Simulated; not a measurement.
ZnCu (CsCl type, Pm-3m) at seven volumes, the unnamed program at the r²SCAN level (PAW), scaled uniformly. One row is withheld.

```tsv
V (Å³/atom)	P (GPa)
11.321	16.19
11.695	9.81
12.068	4.47
12.441	0.00
12.814	-3.73
13.188	-6.85
13.561	?
```

**Question.** Fit the shown pressures and predict the withheld one.

**Answer.** Third-order Birch–Murnaghan: P = (3/2)B₀(x^(7/2) − x^(5/2))[1 + (3/4)(B′ − 4)(x − 1)] with x = (V₀/V)^(2/3). Least squares on the six rows gives V₀ = 12.442 Å³/atom, B₀ = 135.9 GPa, B′ = 4.93. At V = 13.561, x = 0.9442 and P = -9.47 GPa. The run itself gave -9.44 GPa.

Symmetry was held in the r²SCAN relaxation. No spin polarisation was allowed.

Potentials: the earlier of the program's two PAW sets. The files were generated under PBE; for other functionals the program regenerates the frozen cores, and for LDA and PBEsol the local potential too.
